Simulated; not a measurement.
Ti2N:
Space group I4₁/amd, origin choice 1 (No. 141); a = b = 4.146 Å, c = 8.874 Å, α = β = γ = 90.00°

```csv
atom,site,symmetry,x,y,z
Ti,8e,2mm.,0.0000,0.0000,0.2310
N,4a,-4m2,0.0000,0.0000,0.0000
```
(The calculation used a cell of 6 atoms; values per cell refer to that cell.)

Relaxed at zero pressure with PBE in a plane-wave PAW code.

Problem. The volume is raised by 3 % and shape and atoms relax at that volume. What pressure results, and how do the axes share the change?

Solution. -4.9 GPa; a 0.8 %, b 0.8 %, c 1.3 %; the energy rises by 6 meV/atom.

Problem. Give the new structure.

Solution. 
Space group I4₁/amd, origin choice 1 (No. 141); a = b = 4.1810 Å, c = 8.9888 Å, α = β = γ = 90.00°

| atom | site | symmetry | x | y | z |
|---|---|---|---|---|---|
| Ti | 8e | 2mm. | 0.0000 | 0.0000 | 0.2294 |
| N | 4a | -4m2 | 0.0000 | 0.0000 | 0.0000 |

The phase is kept; no other phase was compared at this pressure.

Space group I4_1/amd (anti-anatase). The first step of the workflow began from a Materials Project structure, measured or hypothetical; the Crystallography Open Database files this formula in space group No. 141, but the cells were not matched. Its standing as an ambient phase is unchecked. Symmetry was held in the PBE relaxation; of distortions, only those at the zone centre were tested. No spin polarisation was allowed.

Potentials: the later of the program's two PAW sets.
